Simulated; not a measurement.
The relaxed structure here is a generated cell of AlFe: the first start was made by placing the elements on the sites of a structure type, and the end was not matched to a known phase here, so it may be hypothetical. Known forms of AlFe include space group No. 221.

One starting cell of AlFe (a generated cell, AlFe built in the AFLOW prototype AB_oP8_62_c_c (B29, as in SnS)) was relaxed twice with the program (plane waves, PAW, scalar-relativistic): with PBEsol at 420 eV and with PBE at 420 eV. The PBEsol result:

AlFe is taken in the orthorhombic space group Cmcm (No. 63), Pearson symbol oS8. Conventional cell: a = 2.6295 Å, b = 9.1121 Å, c = 4.1256 Å, α = 90.00°, β = 90.00°, γ = 90.00°. Al on 4c sees 1 Fe at 2.380 Å and 6 Fe at 2.505–2.542 Å and 4 Al at 2.630–2.634 Å. Fe on 4c sees 1 Al at 2.380 Å and 6 Al at 2.505–2.542 Å and 2 Fe at 2.630 Å. (Neighbours: up to the widest gap in distance over summed covalent radii, below 1.35, at either atom.)
(The calculation used a cell of 4 atoms; values per cell refer to that cell.)

| quantity | PBEsol | PBE |
|---|---|---|
| space group | Cmcm | Cmcm |
| volume (Å³/atom) | 12.36 | 12.83 |
| a (Å) | 2.630 | 2.656 |
| b (Å) | 9.112 | 9.229 |
| c (Å) | 4.126 | 4.187 |
| gap (eV, no spin-orbit coupling) | 0.00 | 0.00 |
| spin order | ferromagnetic | ferromagnetic |
| net moment (μB/atom) | 0.77 | 0.82 |

Both levels end in the same structure; PBE's volume is 3.8 % larger. Neither column is exact.

Spin states reached: ferromagnetic; spin orders were not searched systematically.

The run could not lose the symmetry of its start, so the end can be a saddle point.

The program is a code for electronic structure.
